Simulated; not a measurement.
## Structures of YAlSi: which is lowest?

Plane-wave DFT with scalar-relativistic PAW potentials, cutoff 420 eV, Γ-centred meshes chosen by cell and gap, Gaussian smearing with energies taken to zero width. Every cell was relaxed (cell and atoms) in a run of its own, within the symmetry of its start. Functional: PBEsol.

Relaxed structures (starts from databases or built by putting these elements on another compound's sites):
A. P4/nmm, 6 atoms in the computed cell, a = 4.182 Å, c = 6.816 Å; sites (symmetry × multiplicity) Y 4mm × 2, Al 4mm × 2, Si -4m2 × 2; start: built
B. Cmcm, 6 atoms in the computed cell, a = 3.977 Å, b = 10.199 Å, c = 5.668 Å; sites (symmetry × multiplicity) Y m2m × 4, Al 2/m.. × 4, Si m2m × 4; start: database
C. P4/nmm, 6 atoms in the computed cell, a = 4.378 Å, c = 6.658 Å; sites (symmetry × multiplicity) Y -4m2 × 2, Al 4mm × 2, Si 4mm × 2; start: built
D. Pnma, 12 atoms in the computed cell, a = 6.835 Å, b = 4.057 Å, c = 8.194 Å; sites (symmetry × multiplicity) Y .m. × 4, Al .m. × 4, Si .m. × 4; start: built

Task: Rank them by energy. Could pressure change the order?

Result:
| structure | group | E − E(lowest) (meV/atom) | V (Å³/atom) | gap on mesh (eV) |
| --- | --- | --- | --- | --- |
| B | Cmcm | 0.0 | 19.16 | 0.00 |
| D | Pnma | 37 | 18.93 | 0.00 |
| A | P4/nmm | 308 | 19.86 | 0.00 |
| C | P4/nmm | 488 | 21.27 | 0.00 |

B is lowest, 37 meV/atom under D. The two lowest differ in volume by under 3 %, too little for a first-order estimate of what pressure does to that pair (other pairs aren't weighed here); with rigid cells even 3 % in favour of the higher one would need about 10 GPa. Other structures may lie lower than all of these, and vibrations aren't counted.

Timing: 4 timed runs behind this (PBEsol cell relaxation; inputs of 6 to 12 atoms) took 56 s to 3.6 min of wall time each, on one thread of Arm Neoverse V1 or Intel Xeon 6975P-C (Granite Rapids). Launch command: `dft run input.yaml --threads 1 --pin off --max-ram 2560MiB --backend cpu --events-out ev --progress --plain --runs-dir out`. The hosts were shared, so the times are rough. The program was a development build.
